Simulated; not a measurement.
## Th3Pb in the antiAuCu3 structure

Method: PBEsol, scalar-relativistic; no spin polarisation; PAW, 420 eV, 6×6×6 k-mesh, Gaussian smearing of 0.05 eV; PAW files: the program's generated set soft_2.

```
Th Pb
1.0
     4.89657    0.00000    0.00000
     0.00000    4.89657    0.00000
     0.00000    0.00000    4.89657
Th Pb
3 1
Direct
  0.00000 0.50000 0.50000
  0.50000 0.50000 0.00000
  0.50000 0.00000 0.50000
  0.00000 0.00000 0.00000
```

The start was a prototype's sites filled with these elements, not a measured cell.

The cell has space group Pm-3m (read at 0.01 Å). In it the stress is -0.06, -0.06, -0.06, 0.00, 0.00, 0.00 GPa and the largest force component 0.000 eV/Å. Each change below starts from this cell, without further relaxation. Stress is in GPa, positive in compression, in the order xx, yy, zz, yz, xz, xy; energies are counted from the cell above and are free energies with the smearing's entropy, which match forces and stress in a metal.

Q: What happens when atom 3 (Th) is moved by 0.02 Å along x?

A: The energy changes by 1.1 meV per cell, and the force on it along the shift is -0.110 eV/Å (−F/u = 5.49 eV/Å²). Stress: -0.06, -0.06, -0.06, 0.00, 0.00, 0.00.
```
atom  Fx (eV/Å)     Fy     Fz
 Th1      0.058  0.000  0.000
 Th2      0.005  0.000  0.000
 Th3     -0.110  0.000  0.000
 Pb4      0.046  0.000  0.000
```
In a harmonic crystal the energy would rise by −½F·u = ½ × 5.49 × 0.02² eV = 1.1 meV, which matches.

Q: A single strain component, atoms carried along, gave the stress -0.86, -0.69, -0.69, 0.00, 0.00, 0.00. Which component, and about how large?

A: An engineering strain of 1 % in xx; the energy changes by 3.5 meV per cell.

Spin–orbit coupling, which matters for such heavy elements, is left out.

Time and hardware: 3 timed runs behind this (PBEsol single point; inputs of 4 atoms) needed 3.3 to 7 s of wall time each, on 4 threads (processor not recorded). The program was a development build.
